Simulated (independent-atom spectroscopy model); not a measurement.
## Electron-excited X-ray lines of Li₃Fe₅Ni₂O₁₂

Material: Li₃Fe₅Ni₂O₁₂, density 4.585 g/cm³ (from a DFT-relaxed cell). Calculated thin-foil intensities (RBEB ionisation, xraylib yields and rates) for an ideal detector. Only a fixed set of main lines is modelled (Kα, Kβ; from Sc Lℓ, Lη, Lα, Lβ1-4,6,15, Lγ1-3; from Gd Mα and Mβ, which are rough), and Siegbahn partners within 80 eV are merged at their weighted mean. Lines under 0.5 % are left out.

Conditions: 60 keV beam, spectrum up to 40 keV.

Peaks as energy (keV) (assignment, relative intensity): 0.525 (O Kα1,2, 100.0), 0.615 (Fe Lℓ, 6.3), 0.628 (Fe Lη, 1.7), 0.704 (Fe Lα1,2, 59.6), 0.718 (Fe Lβ1, 17.0), 0.743 (Ni Lℓ, 2.1), 0.760 (Ni Lη, 0.54), 0.792 (Fe Lβ3,4, 3.4), 0.851 (Ni Lα1,2, 28.8), 0.868 (Ni Lβ1, 7.9), 0.940 (Ni Lβ3,4, 1.5), 6.400 (Fe Kα1,2, 62.8), 7.058 (Fe Kβ1,3, 8.4), 7.472 (Ni Kα1,2, 23.2), 8.265 (Ni Kβ1,3, 3.1).

**Question.** How do the shares of the listed intensity compare with the atomic fractions?

**Answer.** Fe: 48.8 % of the intensity, 22.7 % of the atoms; O: 30.6 % of the intensity, 54.5 % of the atoms; Ni: 20.6 % of the intensity, 9.1 % of the atoms. Ionisation cross sections and fluorescence yields differ from line to line. No peak is listed for Li (not excited, outside the range or under the cut).
